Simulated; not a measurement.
A starting guess for NiRuN$_{2}$:

```yaml
crystal:
  lattice:
    - [1.40381, 0.81049, 5.90380]
    - [-1.40381, 0.81049, 5.90380]
    - [0.00000, -1.62098, 5.90380]
  atoms:
    - { symbol: Ru, position: [0.50000, 0.50000, 0.50000] }
    - { symbol: Ni, position: [0.00000, 0.00000, 0.00000] }
    - { symbol: N, position: [0.88776, 0.88776, 0.88776] }
    - { symbol: N, position: [0.11224, 0.11224, 0.11224] }
```

Spin-polarised; directions of the starting spins, atom by atom: ↑ ↑ 0 0.

### Question
What pressure and largest force component does plane-wave PAW PBE find here?

### Answer
43.9 GPa and 6.88 eV/Å.

### Question
Cell and atoms are relaxed under the start's symmetry. What changes?

### Answer
The volume grows by 4.1 % and the energy changes by -488 meV/atom; space group R-3m. Structure at the end of this first relaxation, on a coarse k-mesh:
```yaml
crystal:
  lattice:
    - [1.40824, 0.81305, 6.10528]
    - [-1.40824, 0.81305, 6.10528]
    - [0.00000, -1.62609, 6.10528]
  atoms:
    - { symbol: Ru, position: [0.50000, 0.50000, 0.50000] }
    - { symbol: Ni, position: [0.00000, 0.00000, 0.00000] }
    - { symbol: N, position: [0.90224, 0.90224, 0.90224] }
    - { symbol: N, position: [0.09776, 0.09776, 0.09776] }
```

The start of the workflow was typed in or built on a structure type; neither database checked (COD, Materials Project) lists it. Whether it is the stable phase at ambient conditions was not checked. The cell was relaxed with PBE under the symmetry of its start; its stability against distortions is not shown here. The workflow began spin-polarised and lost its moments. Its formation energy is positive at this level, so the cell may be metastable or incomplete.

Potentials: the later of the program's two PAW sets.
